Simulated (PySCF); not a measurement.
A molecule or ion, run as a closed-shell singlet, has these computed properties:

| Quantity | Result |
|---|---|
| highest occupied level (PBE0/def2-TZVPD, PySCF; gas phase, geometry r2SCAN-D4/def2-TZVPD) | -19.95 eV |
| highest occupied level (PBE/def2-TZVPD, PySCF; gas phase, geometry r2SCAN-D4/def2-TZVPD) | -18.51 eV |
| orbital gap (PBE/def2-TZVPD, PySCF; gas phase, geometry r2SCAN-D4/def2-TZVPD) | 1.42 eV |
| mean static polarisability (PBE0/def2-TZVPD, PySCF; gas phase, geometry r2SCAN-D4/def2-TZVPD) | 14.9 bohr³ |
| mean static polarisability (PBE/def2-TZVPD, PySCF; gas phase, geometry r2SCAN-D4/def2-TZVPD) | 15.4 bohr³ |
| orbital gap (PBE0/def2-TZVPD, PySCF; gas phase, geometry r2SCAN-D4/def2-TZVPD) | 3.94 eV |

Problem. Which substance is it?
(A) HCl2HfO+ (SMILES [OH][Hf+]([Cl])[Cl])
(B) BO+ (SMILES [B+]=O)
(C) B2O2 (SMILES O=BB=O)
(D) Cl2OTi (SMILES [O]=[Ti]([Cl])[Cl])

Solution. B, BO+ (SMILES [B+]=O). The others differ: HCl2HfO+ (SMILES [OH][Hf+]([Cl])[Cl]) has orbital gap 3.59 eV (PBE/def2-TZVPD, PySCF; gas phase, geometry PBE-D3(BJ)/def2-SVP) and highest occupied level -12.87 eV (PBE/def2-TZVPD, PySCF; gas phase, geometry PBE-D3(BJ)/def2-SVP); Cl2OTi (SMILES [O]=[Ti]([Cl])[Cl]) has mean static polarisability 66.5 bohr³ (PBE/def2-TZVPD, PySCF; gas phase, geometry ωB97X-D3(BJ)/def2-SVP) and highest occupied level -7.94 eV (PBE/def2-TZVPD, PySCF; gas phase, geometry ωB97X-D3(BJ)/def2-SVP); B2O2 (SMILES O=BB=O) has orbital gap 6.11 eV (PBE/def2-TZVPD, PySCF; gas phase, geometry PBE0-D3(BJ)/def2-TZVP) and highest occupied level -9.47 eV (PBE/def2-TZVPD, PySCF; gas phase, geometry PBE0-D3(BJ)/def2-TZVP).
